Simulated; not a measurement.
BaMnO₃:
```
BaMnO3
1.0
    5.71268     0.00000     0.00000
   -2.85634     4.94732     0.00000
    0.00000     0.00000     4.80447
Ba Mn O
2 2 6
Cartesian
  2.85634   1.64911   3.45916
  0.00000   3.29822   1.05692
  0.00000   0.00000   2.25358
  0.00000   0.00000   4.65582
 -1.58531   4.21349   3.45454
  1.27103   0.73383   1.05230
  0.00000   1.46766   3.45454
  4.44165   0.73383   1.05230
  1.58531   4.21349   3.45454
  2.85634   3.47966   1.05230
```
The run is spin-polarised; directions of the spins, atom by atom: 0 0 ↑ ↓ 0 0 0 0 0 0.

Relaxed with r²SCAN.

Tabulate the valence density and the electron localisation function along the shortest Ba–O contact (2.86 Å), plane-wave PAW r²SCAN.



```tsv
distance from Ba (Å)	density (e/Å³)	ELF
0.29	0.56	0.02
0.43	0.99	0.26
0.57	1.33	0.67
0.72	1.38	0.84
0.86	1.13	0.88
1.00	0.77	0.85
1.14	0.46	0.71
1.29	0.27	0.35
1.43	0.18	0.10
1.57	0.16	0.08
1.72	0.20	0.22
1.86	0.33	0.55
2.00	0.59	0.77
2.15	1.13	0.84
2.29	2.26	0.85
2.43	4.18	0.80
2.58	6.18	0.62
```

The density is the valence pseudo-density with augmentation charge, so density and ELF within about 1 Å of a nucleus are not all-electron values.

Space group P6_3mc (polar), though the relaxed cell lies very close to the centrosymmetric P6_3/mmc (No. 194). The first step of the workflow began from a Materials Project structure, measured or hypothetical; the Crystallography Open Database files this formula in space group No. 194, but the cells were not matched. Its standing as an ambient phase is unchecked. Symmetry was held in the r²SCAN relaxation, as lowered by the spin order; whether a distortion lowers the energy is not shown. Magnetic state: antiferromagnetic, chosen from 5 collinear starts compared on coarse meshes (ties went to the first, and starts can fall back to one state), not a proven ground state. Other orbital occupations within this spin state were not tried. No Hubbard U is applied. Spin–orbit coupling is left out wherever it is not named.

Potentials: the later of the program's two PAW sets.
